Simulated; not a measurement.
## Polymorphs of GaW2F

These are results of DFT PBE, scalar-relativistic, plane waves, PAW, not measurements. Settings: cutoff 420 eV, Γ-centred meshes spaced at most about 0.3 Å⁻¹, and about 0.25 Å⁻¹ or finer for metals (2π included), Gaussian smearing. No spin polarisation.

Energies over the elements count from the elements' standard structures at the same level (F₂ as a molecule), with no fitted energy shifts.

Temperature and zero-point effects are left out. The comparison covers the computed candidates alone. Spin–orbit coupling, which can matter for W, is left out. A magnetic state wasn't ruled out in cells without spin, among them P-3m1, P4/mmm at 16.3 Å³/atom, P4/mmm at 14.4 Å³/atom, P6/mmm at 18.4 Å³/atom, P6/mmm at 17.6 Å³/atom.

Invented guesses were relaxed alike, and ends that match in structure were merged. ΔE counts from the first row. Coordination counts Ga or W atoms around F (for each partner element, those within 1.25 times its shortest distance or 1.15 times the sum of covalent radii, where it is the nearest in units of that sum or under 1.3; the shortest distance is added where it exceeds 1.18 times the sum of covalent radii). The ends were matched against large subsets of the Crystallography Open Database and the Materials Project, so a missing match doesn't prove that a structure is unreported.

```csv
#,reached from,type and space group,atoms,Å³/atom,coordination,ΔE (meV/atom),gap on mesh (eV),in databases
1,LiCrS2 type (P-3m1),P-3m1 (No. 164),4,14.4,F 6,0,0.00,no match
2,ZnCdAu2 type (P4/mmm),P4/mmm (No. 123),4,16.3,F 8 from 3.0 Å,311,0.00,no match
3,HoAgSn2 type (P4/mmm),P4/mmm (No. 123),4,14.4,F 8 from 2.7 Å,371,0.00,no match
4,random cell,P6/mmm (No. 191),4,18.4,F 2,774,0.00,no match
5,Li2NiN type (P6/mmm),P6/mmm (No. 191),4,17.6,F 8,818,0.00,no match
```

The lowest: Space group P-3m1 (No. 164), trigonal, a = 2.779 Å, c = 8.620 Å. Ga has 6 Ga at 2.78 Å and 6 W at 2.79 Å; W has 3 F at 2.58 Å, 6 W at 2.78 Å and 3 Ga at 2.79 Å; F is surrounded by 6 W at 2.58 Å and 6 F at 2.78 Å. Its energy over the elements is +0.15 eV/atom. The separate elements lie lower, so it is unstable against them. An observed structure of this formula, if there is one, may be missing.

```
CELL_PARAMETERS angstrom
2.77936 0.00000 0.00000
-1.38968 2.40700 0.00000
0.00000 0.00000 8.61996
ATOMIC_POSITIONS crystal
Ga 0.00000 0.00000 0.50000
W 0.66667 0.33333 0.76512
W 0.33333 0.66667 0.23488
F 0.00000 0.00000 0.00000
```

The second: Space group P4/mmm (No. 123), tetragonal, a = 3.251 Å, c = 6.187 Å. Around Ga lie 8 W at 2.59 Å, 2 F at 3.09 Å and 4 Ga at 3.25 Å; W is surrounded by 1 W at 2.40 Å, 4 Ga at 2.59 Å, 4 F at 2.98 Å and 4 W at 3.25 Å; F is surrounded by 8 W at 2.98 Å, 2 Ga at 3.09 Å and 4 F at 3.25 Å. The shortest distance is 2.58 Å (W–F) in the first and 2.40 Å (W–W) in the second. Cells relaxed within their symmetry can be saddle points.

```yaml
crystal:
  lattice:
    - [3.25094, 0.00000, 0.00000]
    - [0.00000, 3.25094, 0.00000]
    - [0.00000, 0.00000, 6.18652]
  atoms:
    - { symbol: Ga, position: [0.50000, 0.50000, 0.50000] }
    - { symbol: W, position: [0.00000, 0.00000, 0.69387] }
    - { symbol: W, position: [0.00000, 0.00000, 0.30613] }
    - { symbol: F, position: [0.50000, 0.50000, 0.00000] }
```

Some structure types and database cells were kept out of the candidates from the start, so a known form may be missing.
